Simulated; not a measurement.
TlI:
```
TlI
1.0
    2.37753    -6.74799     0.00000
    2.37753     6.74799     0.00000
    0.00000     0.00000     5.29179
Tl I
2 2
Direct
  0.38252   0.61748   0.75000
  0.61748   0.38252   0.25000
  0.13320   0.86680   0.75000
  0.86680   0.13320   0.25000
```

This is the PBE-relaxed structure. x, y and z are the axes in which the lattice vectors are written.

**Question.** All from DFT-PBE with PAW potentials, unless another level is named. Give the formation energy from the elements (no fitted shifts).

**Answer.** -64 kJ/mol-atom.

**Question.** Predict the band gap.

**Answer.** 2.18 eV (smallest direct gap 2.18 eV).

**Question.** And the electron effective mass?

**Answer.** 0.28, 0.28, 0.33 mₑ (principal values).

**Question.** Give the valence-band maximum.

**Answer.** on the T–Y line, 12 % of the way from T (k = -0.500, -0.500, 0.438).

**Question.** And the weight of the conduction-edge state by species (Voronoi cells)?

**Answer.** Tl 69 %, I 31 %.

Space group Cmcm. The workflow started from a Materials Project entry (that database holds measured and hypothetical structures alike); the Crystallography Open Database files this formula in space group No. 63, but the cells were not matched. Its standing as an ambient phase is unchecked. Symmetry was held in the PBE relaxation; its stability against distortions is not shown here. A crystal of weakly bound layers computed without a dispersion correction: the cell and the soft elastic constants depend strongly on that. The references are the lowest solids computed at this level, not always the standard phases. Spin–orbit coupling is left out wherever it is not named.

Potentials: the later of the program's two PAW sets.
